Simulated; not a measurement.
SiMo$_{3}$ (A15 (Cr3Si type), space group No. 223) at seven volumes, LDA (plane waves, PAW), scaled uniformly. One row is withheld.

| V (Å³/atom) | P (GPa) |
|---|---|
| 12.838 | 32.29 |
| 13.262 | ? |
| 13.685 | 9.14 |
| 14.108 | 0.00 |
| 14.531 | -7.78 |
| 14.954 | -14.37 |
| 15.378 | -19.97 |

Question: Fit the shown pressures and predict the withheld one.

Answer: Third-order Birch–Murnaghan: P = (3/2)B₀(x^(7/2) − x^(5/2))[1 + (3/4)(B′ − 4)(x − 1)] with x = (V₀/V)^(2/3). Least squares on the six rows gives V₀ = 14.108 Å³/atom, B₀ = 279.3 GPa, B′ = 4.30. At V = 13.262, x = 1.0421 and P = 19.73 GPa. The run itself gave 19.85 GPa.

Space group Pm-3n (A15 (Cr3Si type)). The cell was relaxed with LDA under the symmetry of its start. No spin polarisation was allowed.

Potentials: the later of the program's two PAW sets.
